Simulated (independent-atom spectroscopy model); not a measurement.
**Li₂MnO₂: ion backscattering**

Material: Li₂MnO₂, density 3.571 g/cm³ (from a cell in the Crystallography Open Database). Calculated for a thin film: kinematic factor at the mean atomic weight, Rutherford cross section in the laboratory frame with L'Ecuyer screening, area = atoms × cross section. Energy loss, isotope splitting and nuclear resonances are left out, resolution is ideal, and atoms about as light as the ion give no peak.

Conditions: 0.2 MeV ¹H ions, scattering angle 120°.

| energy (keV) | assignment | relative intensity | kinematic factor | cross section (b/sr) |
| --- | --- | --- | --- | --- |
| 128.9 | Li | 2.9 | 0.6447 | 0.505 |
| 165.5 | O | 20.7 | 0.8277 | 3.65 |
| 189.3 | Mn | 100.0 | 0.9465 | 35.3 |
